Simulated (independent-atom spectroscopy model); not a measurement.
# Electron backscattering and penetration of Rb₂CoAgF₆

Material: Rb₂CoAgF₆, density 4.712 g/cm³ (from a DFT-relaxed cell). Simulated by single-scattering Monte Carlo in a thick homogeneous target (6000 tracks per energy, so values carry statistical noise): Dirac partial-wave elastic cross sections of free atoms and continuous slowing down by the Joy-Luo formula, without straggling or secondary electrons. Tracks are followed down to 3 % of the beam energy or 100 eV, whichever is larger.

Beam tilt 0° from the normal.

```
beam (keV)  backscatter coefficient  mean exit energy / beam energy  depth holding 99 % of tracks (nm)  median deposition depth (nm)  radius holding 90 % of exits (nm)
         2                     0.28                            0.68                                 54                            17                                 25
        30                     0.30                            0.68                               3900                          1200                               2200
        50                     0.29                            0.68                               9100                          2900                               5400
```

Run: 2.2 s of CPU time on 1 thread of Intel(R) Xeon(R) Processor @ 2.60GHz (shared host), peak memory 0.87 GiB.
